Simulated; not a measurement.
**Formation energy of WC-type PaB**

Method: r²SCAN, scalar-relativistic; collinear spin; PAW, 500 eV, Γ-centred 10×10×12 mesh, 0.05 eV Gaussian smearing. The datasets are the program's generated set soft_2.

The structure was built from a prototype; whether the compound forms in it isn't claimed.

Symmetry: P-6m2, No. 187, hexagonal system. Conventional cell: a = 3.710 Å, b = 3.710 Å, c = 2.958 Å, α = 90.00°, β = 90.00°, γ = 120.00°. Around Pa (site symmetry -6m2) lie 6 B at 2.60 Å and 2 Pa at 2.96 Å. B (site symmetry -6m2) has 6 Pa at 2.60 Å and 2 B at 2.96 Å as nearest neighbours. (Neighbours are counted to 15 % beyond the shortest distance.)

The elements were computed in their standard states with the same datasets, cutoff and functional (metals past bismuth relaxed, though not below 94.5 % of their measured volumes, the rest of the way estimated from pressure and bulk modulus). Total energies depend on the potentials used, so only differences within one code and one set of settings carry meaning.

Energy of the relaxed cell (2 atoms, smearing extrapolated to zero): -13813.916 eV. Elements, in eV/atom: Pa -13657.573, B -156.554.

What is the formation energy?

[-13813.916 − (1 × -13657.573 + 1 × -156.554)] / 2 = 0.11 eV/atom, or 10 kJ per mole of atoms.

The value is for 0 K, without zero-point energy. A positive value means that this structure is unstable even against the elements at this level.

The equation of state has an unusual shape (B0′ outside 2.8 to 7.5), so B0 is less sure. No spin–orbit coupling, a notable omission for heavy elements. The run wasn't fully tested for a lower electronic state.

Time and hardware: 6 of the runs behind this (inputs of 2 atoms) needed 55 to 86 s of wall time each (median 62 s), on 2 threads of Arm Neoverse V2. Launch command: `dft run input.yaml --threads 2 --pin off --max-ram 3072MiB --backend cpu --events-out ev --progress --plain --runs-dir out`. The hosts were shared, so the times are rough. The program was a development build.
